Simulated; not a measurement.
**Structure map: energy, volume and gap of polymorphs**

Relaxing one composition in several structure types shows which are competitive, which pressure would favour, and how volume and gap change with structure.

The yardstick is Mg2Sn, fluorite or antifluorite type. The reference is the lowest phase computed, which need not be the stable form in nature.

### Data

Methods, by column: energy: PBEsol, total energy at 0 K with the change to a 700 eV cutoff added (comparable within one formula alone); volume per atom: PBEsol, relaxed cell; gap: PBEsol; bulk modulus: PBEsol, equation-of-state fit.

Working rules: ΔE = E − E_ref; ΔV = V − V_ref; temperature scale ΔE/k_B = 11.605 K/meV × ΔE.

```tsv
crystal	E (eV/atom)	V (Å³/atom)	gap (eV)	B₀ (GPa)	ΔE (meV/atom)	ΔV (Å³/atom)	ΔE/k_B (K)
Mg2Sn, Fddd oF24	−3258.095	22.77	0.00	45.6	73.0	−2.81	850
Mg2Sn, P-62m hP6	−3258.048	23.09	0.00	44.2	120	−2.49	1400
Mg2Sn, Cmcm oS12	−3258.057	23.02	0.00	43.8	111.0	−2.56	1300
Mg2Sn, fluorite or antifluorite type, reference	−3258.168	25.58	0.00	43.5	0.0	0.00	0
Mg2Sn, C2/m mS12	−3258.073	23.29	0.00	42.3	95.0	−2.29	1100
```

Runs started from generated or typed cells of the structure named: Mg2Sn, fluorite or antifluorite type. No claim is made that these are known or stable phases: Mg2Sn, Fddd oF24; Mg2Sn, P-62m hP6; Mg2Sn, Cmcm oS12; Mg2Sn, C2/m mS12. No gap (0.00) means none at this level, which can close a small real gap. Spin–orbit coupling is left out unless named.

### Worked example

Arithmetic for Mg2Sn, Fddd oF24:

1. ΔE = 1000 × (−3258.095 − (−3258.168)) = 73.0 meV/atom
2. ΔV = 22.77 − 25.58 = −2.81 Å³/atom
3. ΔE/k_B: 11.605 × 73.0 = 850 K

### Result

By ΔE (lowest first): Mg2Sn, fluorite or antifluorite type (0.0 ± 5.0), Mg2Sn, Fddd oF24 (73.0 ± 5.0), Mg2Sn, C2/m mS12 (95.0 ± 5.0), Mg2Sn, Cmcm oS12 (111.0 ± 5.0), Mg2Sn, P-62m hP6 (120 ± 5.0). The ± follows from allowances picked for this note (energy 0.004 eV/atom, 3 meV/atom on the figure itself), carried to first order and added in quadrature, each row's own inputs moving alone; ≈ joins neighbours closer than their two ± added in quadrature.

Pareto front for low ΔE and low volume per atom: Mg2Sn, fluorite or antifluorite type (0.0, 25.58); Mg2Sn, Fddd oF24 (73.0, 22.77). The reference is on the front.

Denser than the reference, so favoured by pressure; with fixed volumes the enthalpies cross at P ≈ 0.1602 ΔE/|ΔV|: Mg2Sn, Fddd oF24 0.1602 × 73.0/2.81 = 4.2 GPa, Mg2Sn, C2/m mS12 0.1602 × 95.0/2.29 = 6.6 GPa, Mg2Sn, Cmcm oS12 0.1602 × 111.0/2.56 = 6.9 GPa, Mg2Sn, P-62m hP6 0.1602 × 120/2.49 = 7.7 GPa. Each is against the reference alone, so another phase may come first, and differences in compressibility move them.

### Caveats

Vibrational free energy is left out, and phases that were not computed could lie lower. Rows are a sample of the computed phases of this formula. Limits of the draw: a spread of over 30 meV/atom, none over 0.9 eV/atom above the reference, within 8 meV/atom of the lowest or within 3 meV/atom of a neighbour. As a rule kept out of such tables: 4f compounds, open-shell compounds run without a Hubbard term, cells found unstable in the tests at hand, cells close to a higher symmetry, and runs set to a pressure or over 12 % in volume from the crystal's fullest run.
